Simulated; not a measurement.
# MgSc2Br: competing structures

The calculation used an electronic-structure code, DFT PBE, scalar-relativistic, plane waves, PAW. All cells share a 420 eV cutoff and Γ-centred k meshes spaced at most about 0.3 Å⁻¹ (about 0.25 or finer for metals, 2π included). Spin is collinear in cells that carry moments; the others ran without spin or lost their moments.

The zero of energy is the elements' standard structures at the same level; no fitted shifts are applied. The references include crystalline Br.

All energies are static (0 K, no zero-point motion). Only the structures computed here compete, so a lower one can exist. In P-3m1, P6/mmm at 27.7 Å³/atom, P6/mmm at 36.2 Å³/atom an odd number of electrons in the primitive cell allows no gap without spin; a larger cell or a magnetic state could open one. A magnetic state wasn't ruled out in cells without spin, among them P-3m1, P6/mmm at 27.7 Å³/atom, P6/mmm at 36.2 Å³/atom. The reference form of Br is held partly by dispersion forces, which this level lacks. The magnetic state reached may not be the lowest.

Invented guesses were relaxed alike, and ends that match in structure, energy and magnetic state were merged. ΔE counts from the first row. Coordination counts Mg or Sc atoms around Br (for each partner element, those within 1.25 times its shortest distance or 1.15 times the sum of covalent radii, where it is the nearest in units of that sum or under 1.3; a plus sign parts groups by distance over the sum of covalent radii). The ends were matched against large subsets of the Crystallography Open Database and the Materials Project, so a missing match doesn't prove that a structure is unreported.

| # | reached from | type and space group | atoms | Å³/atom | coordination | ΔE (meV/atom) | gap on mesh (eV) | moments | in databases |
| --- | --- | --- | --- | --- | --- | --- | --- | --- | --- |
| 1 | LiCrS2 type (P-3m1) | P-3m1 (No. 164) | 4 | 23.4 | Br 6 | 0 | 0.00 | none | no match |
| 2 | YAl2Co type (Cmcm) | Cmcm (No. 63) | 8 | 22.2 | Br 6+3 | 28 | 0.00 | none | no match |
| 3 | Mg2SeS type (P-4m2) | P-4m2 (No. 115) | 4 | 26.6 | Br 4 | 313 | 0.00 | parallel, 0.3 μB | no match |
| 4 | random cell | P4mm (No. 99) | 4 | 25.5 | Br 4+4 | 334 | 0.00 | parallel, 0.3 μB | no match |
| 5 | random cell | P6/mmm (No. 191) | 4 | 27.7 | Br 2 | 388 | 0.00 | none | no match |
| 6 | random cell | P6/mmm (No. 191) | 4 | 36.2 | Br 2 | 849 | 0.00 | none | no match |

The lowest: Space group P-3m1 (No. 164), trigonal, a = 3.410 Å, c = 9.299 Å. Mg has 6 Sc at 3.14 Å and 6 Mg at 3.41 Å; around Sc lie 3 Br at 2.95 Å, 3 Mg at 3.14 Å and 6 Sc at 3.41 Å; Br is surrounded by 6 Sc at 2.95 Å and 6 Br at 3.41 Å. Its energy over the elements is −0.39 eV/atom. Whether it is stable depends on the other phases of the system, which aren't compared here. An observed structure of this formula, if there is one, may be missing.

```cif
data_structure
_symmetry_space_group_name_H-M 'P-3m1'
_symmetry_Int_Tables_number 164
_cell_length_a 3.4102
_cell_length_b 3.4102
_cell_length_c 9.2995
_cell_angle_alpha 90.000
_cell_angle_beta 90.000
_cell_angle_gamma 120.000
_cell_volume 93.66
loop_
_atom_site_label
_atom_site_type_symbol
_atom_site_symmetry_multiplicity
_atom_site_Wyckoff_symbol
_atom_site_fract_x
_atom_site_fract_y
_atom_site_fract_z
_atom_site_occupancy
Mg1 Mg 1 a 0.00000 0.00000 0.00000 1
Sc1 Sc 2 d 0.66667 0.33333 0.73674 1
Br1 Br 1 b 0.00000 0.00000 0.50000 1
```

The second: Space group Cmcm (No. 63), orthorhombic, a = 3.496 Å, b = 11.595 Å, c = 8.761 Å. Mg is surrounded by 3 Br at 3.10–3.21 Å, 8 Sc at 3.19–3.32 Å and 2 Mg at 3.50 Å; Sc is surrounded by 3 Br at 2.81–2.95 Å, 3 Sc at 3.16–3.25 Å, 4 Mg at 3.19–3.32 Å and 2 Sc at 3.50 Å; Br has 6 Sc at 2.81–2.95 Å, 3 Mg at 3.10–3.21 Å and 2 Br at 3.50 Å. Counting Mg or Sc atoms around Br, the first has Br 6 and the second has Br 6+3. Cells relaxed within their symmetry can be saddle points.

```
Mg Sc Br
1.0
     1.74789   -5.79729    0.00000
     1.74789    5.79729    0.00000
     0.00000    0.00000    8.76110
Mg Sc Br
2 4 2
Cartesian
  1.7479 0.5041 2.1903
  1.7479 -0.5041 6.5708
  1.7479 4.2408 4.1206
  1.7479 -4.2408 4.6405
  1.7479 -4.2408 8.5012
  1.7479 4.2408 0.2599
  1.7479 -2.6000 2.1903
  1.7479 2.6000 6.5708
```

Some types were kept out of the candidates beforehand, so the set may lack a known form.
